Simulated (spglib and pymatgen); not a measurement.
```yaml
crystal:
  lattice:
    - [4.57392, 0.00000, 0.00000]
    - [0.00000, 4.57392, 0.00000]
    - [0.00000, 0.00000, 4.57392]
  atoms:
    - { symbol: Lu, position: [0.00000, 0.00000, 0.00000] }
    - { symbol: In, position: [0.50000, 0.00000, 0.50000] }
    - { symbol: In, position: [0.00000, 0.50000, 0.50000] }
    - { symbol: In, position: [0.50000, 0.50000, 0.00000] }
```

Task: Compute the reciprocal basis b1, b2, b3 (a_i·b_j = 2π δ_ij).

Result: rows in 1/Å:
```
1.3737  0.0000  0.0000
0.0000  1.3737  0.0000
0.0000  0.0000  1.3737
```

Zone volume 2.592 Å⁻³.

Task: Reduce the Γ-centred 10×10×10 Monkhorst–Pack mesh by symmetry and time reversal: how many points are left?

Result: 56 of 1000.

Coordinates from mp-977 of the Materials Project (computed, not measured). Analysis: spglib and pymatgen, 0.01 Å.
